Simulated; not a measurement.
An input:

Input:
```yaml
crystal:
  lattice:
    - [2.2952534858, -6.9288603614, 0.0]
    - [2.2952534858, 6.9288603614, 0.0]
    - [0.0, 0.0, 6.7711405037]
  atoms:
    - { symbol: La, position: [0.9530055435, 0.0469944565, 0.25] }
    - { symbol: La, position: [0.0469944565, 0.9530055435, 0.75] }
    - { symbol: La, position: [0.7741091031, 0.2258908969, 0.75] }
    - { symbol: La, position: [0.2258908969, 0.7741091031, 0.25] }
    - { symbol: Ge, position: [0.599138144, 0.400861856, 0.4436859717] }
    - { symbol: Ge, position: [0.400861856, 0.599138144, 0.5563140283] }
    - { symbol: Ge, position: [0.400861856, 0.599138144, 0.9436859717] }
    - { symbol: Ge, position: [0.599138144, 0.400861856, 0.0563140283] }
kpoints:
  mp_grid: { grid: [10, 10, 6] }
hamiltonian:
  xc: r2scan
  pseudopotentials: { paw: { folder: ./paw }, kind: paw }
scf:
  occupations: { method: gaussian, width: 0.05 }
relax:
  f_tol: 0.01
  max_steps: 60
  cell: { stress_tol: 0.008 }
output: { eigenvalues: true }
```

### Question
How many symmetry operations and irreducible k-points will the run report?

### Answer
8 operations, 124 of 600 k-points.

### Question
With a cutoff of 500 eV, how many plane waves at Γ?

### Answer
5497.

It took around 40 core-minutes (rough) on shared server cores.

Space group Cmcm. The workflow started from a Materials Project entry (that database holds measured and hypothetical structures alike); the Crystallography Open Database files this formula in space group No. 63, but the cells were not matched. Its standing as an ambient phase is unchecked. The r²SCAN relaxation kept the symmetry of its start; its stability against distortions is not shown here. Scalar-relativistic: spin–orbit coupling is off unless named, which matters more the heavier the elements.

Potentials: the earlier of the program's two PAW sets. The files were generated under PBE; for other functionals the program regenerates the frozen cores, and for LDA and PBEsol the local potential too.

The program is a plane-wave DFT code.
